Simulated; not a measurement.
Level of theory: DFT PBE, scalar-relativistic, plane waves, PAW. All cells share a 420 eV cutoff and Γ-centred k meshes spaced at most about 0.3 Å⁻¹ (about 0.25 or finer for metals, 2π included). No spin polarisation in the final relaxations.

These are static total energies at zero pressure. All come from trial cells, and lower structures may exist.

Task: Order these relaxed structures of LaN3F by energy, lowest first, with the energy over the lowest of them.
1.

```
CELL_PARAMETERS angstrom
3.44528 0.00000 0.00000
0.00000 3.44528 0.00000
0.00000 0.00000 5.18070
ATOMIC_POSITIONS crystal
La 0.50000 0.50000 0.30984
N 0.50000 0.50000 0.79362
N 0.50000 0.00000 0.67727
N 0.00000 0.50000 0.67727
F 0.00000 0.00000 0.18400
```

2.

```
CELL_PARAMETERS angstrom
3.52421 0.00000 0.00000
0.00000 3.52421 0.00000
0.00000 0.00000 5.33695
ATOMIC_POSITIONS crystal
La 0.50000 0.50000 0.17409
N 0.00000 0.50000 0.50131
N 0.00000 0.00000 0.52494
N 0.50000 0.00000 0.50131
F 0.00000 0.00000 0.03463
```

Result: 1 (0 meV/atom), 2 (67 meV/atom). Forms: 1 P4mm; 2 P4mm. Counting F or N atoms around La (for each partner element, those within 1.25 times its shortest distance or 1.15 times the sum of covalent radii, where it is the nearest in units of that sum or under 1.3; a plus sign parts groups by distance over the sum of covalent radii): cell 1 has La 10; cell 2 has La 8+4. Even the lowest lies +0.23 eV/atom against the elements.

In P4mm at 12.3 Å³/atom, P4mm at 13.3 Å³/atom an odd number of electrons in the primitive cell allows no gap without spin; a larger cell or a magnetic state could open one. Cells relaxed within their symmetry can be saddle points. Some types were kept out of the candidates beforehand, so the set may lack a known form.

Timing: of two of the runs behind this (PBE cell relaxation; inputs of 5 atoms), the shorter took 2.5 min of wall time and the longer 3.2 min, on one thread of Intel Xeon at 2.7 GHz. Launch command: `dft run input.yaml --threads 1 --pin off --max-ram 2560MiB --backend cpu --events-out ev --progress --plain --runs-dir out`. The hosts were shared, and the program was a development build.
